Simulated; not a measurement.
Mn$_{3}$Ge:
```xyz
16
Lattice="4.4530 0.0000 0.0000 0.0000 5.3493 0.0000 0.0000 0.0000 9.4117" Properties=species:S:1:pos:R:3 pbc="T T T"
Mn     3.3398     1.3641     0.8468
Mn     1.1133     3.9852     8.5648
Mn     1.1133     2.6746     6.1594
Mn     3.3398     2.6746     3.2522
Mn     3.3398     3.9852     0.8468
Mn     1.1133     1.3641     8.5648
Ge     3.3398     2.6746     7.8108
Ge     1.1133     2.6746     1.6009
Mn     3.3398     4.0388     5.5527
Mn     1.1133     1.3105     3.8590
Mn     1.1133     0.0000     1.4536
Mn     3.3398     0.0000     7.9581
Mn     3.3398     1.3105     5.5527
Mn     1.1133     4.0388     3.8590
Ge     3.3398     0.0000     3.1049
Ge     1.1133     0.0000     6.3067
```
The run is spin-polarised; directions of the spins, atom by atom: ↑ ↑ ↑ ↑ ↑ ↑ 0 0 ↓ ↓ ↓ ↓ ↓ ↓ 0 0.

Relaxed with r²SCAN.

Task: Map the electron localisation function on the plane through (0.750, 0.255, 0.090) spanned by u = [0, 1, 0] and v = [0, 0, 1] in lattice vectors, from plane-wave PAW r²SCAN.

Result: x is the fraction of u, y of v (the angle between them is 90°; rows are the nearest grid lines); atoms in the plane: Mn at (0.00, 0.00), Mn at (0.24, 0.26), Mn at (0.49, 0.00), Ge at (0.24, 0.74), Mn at (0.50, 0.50), Mn at (0.74, 0.76), Mn at (0.99, 0.50), Ge at (0.74, 0.24).
```
y \ x   0.000  0.0741  0.185  0.259  0.370  0.444  0.556  0.630   0.741  0.815  0.926   1.00
------  -----  ------  -----  -----  -----  -----  -----  -----  ------  -----  -----  -----
1.00    0.905   0.750  0.181  0.255  0.479  0.852  0.792  0.332   0.297  0.148  0.756  0.905
0.925   0.392   0.252  0.211  0.317  0.150  0.327  0.314  0.173   0.397  0.254  0.292  0.392
0.850   0.382   0.444  0.438  0.415  0.480  0.410  0.352  0.194   0.213  0.180  0.338  0.382
0.775   0.462   0.438  0.071  0.026  0.332  0.511  0.149  0.472   0.877  0.738  0.148  0.462
0.700   0.506   0.455  0.098  0.033  0.352  0.530  0.193  0.259   0.629  0.474  0.168  0.506
0.625   0.198   0.323  0.493  0.486  0.444  0.254  0.199  0.282   0.336  0.320  0.205  0.198
0.550   0.681   0.454  0.203  0.374  0.223  0.579  0.591  0.244   0.391  0.197  0.559  0.681
0.450   0.680   0.474  0.180  0.318  0.239  0.593  0.583  0.245   0.279  0.159  0.552  0.680
0.375   0.228   0.337  0.257  0.220  0.357  0.290  0.222  0.362   0.482  0.446  0.231  0.228
0.300   0.413   0.144  0.622  0.733  0.276  0.193  0.523  0.368   0.157  0.266  0.506  0.413
0.225   0.449   0.160  0.724  0.825  0.360  0.189  0.475  0.238  -0.026  0.039  0.453  0.449
0.150   0.363   0.252  0.174  0.185  0.196  0.293  0.484  0.456   0.379  0.407  0.494  0.363
0.0750  0.391   0.276  0.320  0.463  0.182  0.348  0.270  0.147   0.461  0.267  0.246  0.391
0.000   0.905   0.750  0.181  0.255  0.479  0.852  0.792  0.332   0.297  0.148  0.756  0.905
```

The density is the valence pseudo-density with augmentation charge, so density and ELF within about 1 Å of a nucleus are not all-electron values. The true ELF lies between 0 and 1; the slightly negative value beside Ge is a numerical artefact.

Space group Cmcm: the start was hexagonal (P6_3/mmc), and the collinear spin order lowered its symmetry. Hexagonal Mn$_{3}$Ge really orders as a non-collinear, triangular antiferromagnet, which collinear spins can't describe, so this map is of a model state. The first step of the workflow began from a Materials Project structure, measured or hypothetical; the Crystallography Open Database copy checked does not list it. Whether it is the stable phase at ambient conditions was not checked. The cell was relaxed with r²SCAN under the symmetry of its start, as lowered by the spin order; whether a distortion lowers the energy is not shown. Spin order of the final state: antiferromagnetic, chosen from 5 collinear starts compared on coarse meshes (ties went to the first, and starts can fall back to one state), not a proven ground state. The program gave a warning on the electronic state, which may not be the lowest.

Potentials: the later of the program's two PAW sets.
